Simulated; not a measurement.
A relaxed structure of ScF3 is spoiled in several ways and relaxed again each time (noise and exchanges are one random draw each; squeezed and stretched starts keep its symmetry, which their runs cannot lower; pressure is positive under compression). Computed with PBEsol (plane waves to 420 eV, PAW, scalar-relativistic).

```cif
data_F3Sc
_chemical_formula_sum 'Sc1 F3'
_space_group_name_H-M_alt 'Pm-3m'
_space_group_IT_number 221
_space_group_name_Hall '-P 4 2 3'
_cell_length_a 4.02033
_cell_length_b 4.02033
_cell_length_c 4.02033
_cell_angle_alpha 90.000
_cell_angle_beta 90.000
_cell_angle_gamma 90.000
loop_
_atom_site_label
_atom_site_type_symbol
_atom_site_symmetry_multiplicity
_atom_site_Wyckoff_symbol
_atom_site_fract_x
_atom_site_fract_y
_atom_site_fract_z
_atom_site_occupancy
Sc1 Sc 1 a 0.00000 0.00000 0.00000 1
F1 F 3 d 0.00000 0.00000 0.50000 1
```

```json
[
 {"change": "with every coordinate shifted by Gaussian noise of σ = 0.2 Å", "first pressure (GPa)": "8.9", "largest first force (eV/Å)": "6.27", "released (eV/atom)": "0.28", "moves": "5", "outcome": "returns to the parent", "final group": "Pm-3m", "E − E(parent) (eV/atom)": "0.000"},
 {"change": "with one F and one Sc atom exchanged in a cell of 4 atoms", "first pressure (GPa)": "1.4", "largest first force (eV/Å)": "0.00", "released (eV/atom)": "0.65", "moves": "11", "outcome": "trapped higher", "final group": "P4/mmm", "E − E(parent) (eV/atom)": "+1.653"},
 {"change": "squeezed uniformly to 70 % of its volume", "first pressure (GPa)": "?", "largest first force (eV/Å)": "0.00", "released (eV/atom)": "?", "moves": "8", "outcome": "?", "final group": "?", "E − E(parent) (eV/atom)": "?"}
]
```

Problem. Some entries are withheld; supply them.

Solution. 
- squeezed uniformly to 70 % of its volume, first pressure (GPa): 75.4
- squeezed uniformly to 70 % of its volume, released (eV/atom): 0.83
- squeezed uniformly to 70 % of its volume, outcome: returns to the parent
- squeezed uniformly to 70 % of its volume, final group: Pm-3m
- squeezed uniformly to 70 % of its volume, E − E(parent) (eV/atom): 0.000

First-step values come from each run's starting, coarser k-mesh (6×6×6, 7×7×7). The runs use different k-meshes, so differences are rounded accordingly. No spin polarisation in the result.
